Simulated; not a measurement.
SiSe₂ (SiS2 type, space group Ibam)

Space group Ibam (No. 72); a = 6.6149 Å, b = 11.2691 Å, c = 5.9326 Å, α = β = γ = 90.00°

| atom | site | symmetry | x | y | z |
|---|---|---|---|---|---|
| Se | 8j | ..m | 0.3108 | 0.3902 | 0.0000 |
| Si | 4a | 222 | 0.0000 | 0.0000 | 0.2500 |
(The calculation used a cell of 6 atoms; values per cell refer to that cell.)

Equation-of-state scan: isotropic scaling of the cell above, V₀ being its volume. The atoms relax within the cell's symmetry.

Method: PBE (plane waves to 420 eV, PAW, scalar-relativistic). k mesh 8×8×8 (Γ-centred), Fermi-Dirac smearing 0.05 eV. E stands for the smeared free energy. With the shape held, the modulus is that of even scaling; a crystal free to change shape is softer. SiSe2 was relaxed with its symmetry unable to fall. SiSe2 is known in this structure, built of chains of edge-sharing tetrahedra. PBE lacks the dispersion forces that hold the chains together, so the relaxed cell is much too large, and the fitted values belong to this expanded cell. ΔE is measured from the relaxed starting cell.

```csv
V (Å³/atom),ΔE (meV/atom)
30.957,28.9
31.939,19.5
32.922,12.1
33.905,6.6
34.888,2.9
35.870,0.7
36.853,0.0
37.836,0.7
38.818,2.6
39.801,5.8
40.784,10.0
41.767,15.4
42.750,21.8
```

Q: What bulk modulus at fixed cell shape B₀ follows from a third-order Birch-Murnaghan fit?

A: 8.5 GPa.

Q: What is the fitted pressure derivative B₀′?

A: 1.7.

(Under strain, the slope of the energy per volume gives the stress and its curvature an elastic modulus.)
